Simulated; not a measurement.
## LiNi₂P₂, first-principles data

LiNi2P2:
```cif
data_Li2Ni4P4
_chemical_formula_sum 'Li2 P4 Ni4'
_space_group_name_H-M_alt 'I4/mmm'
_space_group_IT_number 139
_space_group_name_Hall '-I 4 2'
_cell_length_a 3.73698
_cell_length_b 3.73698
_cell_length_c 9.12861
_cell_angle_alpha 90.000
_cell_angle_beta 90.000
_cell_angle_gamma 90.000
loop_
_atom_site_label
_atom_site_type_symbol
_atom_site_symmetry_multiplicity
_atom_site_Wyckoff_symbol
_atom_site_fract_x
_atom_site_fract_y
_atom_site_fract_z
_atom_site_occupancy
Li1 Li 2 a 0.00000 0.00000 0.00000 1
P1 P 4 e 0.00000 0.00000 0.38154 1
Ni1 Ni 4 d 0.00000 0.50000 0.25000 1
```
(The calculation used a cell of 5 atoms; values per cell refer to that cell.)

Space group I4/mmm (No. 139); conventional cell a = 3.7370 Å, b = 3.7370 Å, c = 9.1286 Å, α = 90.00°, β = 90.00°, γ = 90.00°.

Method: r²SCAN in a plane-wave PAW code. The cell and atoms are relaxed at this level. Other levels are named where they apply.

**Cell and energy**

```json
{
 "volume_per_atom": "12.75 Å³",
 "density": "4.85 g/cm³",
 "Formation energy from the elements (no fitted shifts)": "-63 kJ/mol of atoms"
}
```

**Electronic structure**

```json
{
 "electronic_character": "metallic (no gap)",
 "Density of states at the Fermi level": "0.48 states/eV per atom (mean over ±0.08 eV)"
}
```

**Magnetism**

```json
{
  "magnetic_order": "non-magnetic (starting moments vanished)"
}
```

**Charges**

```json
{
  "bader_charges": "Li +0.89, P -0.52, Ni +0.08 e"
}
```

The workflow started from an entry of the Crystallography Open Database (COD). Whether it is the stable phase at ambient conditions was not checked. The cell was relaxed with r²SCAN under the symmetry of its start; whether a distortion lowers the energy is not shown. The workflow began spin-polarised and lost its moments. The references are the lowest solids computed at this level, not always the standard phases.

Potentials: the later of the program's two PAW sets.
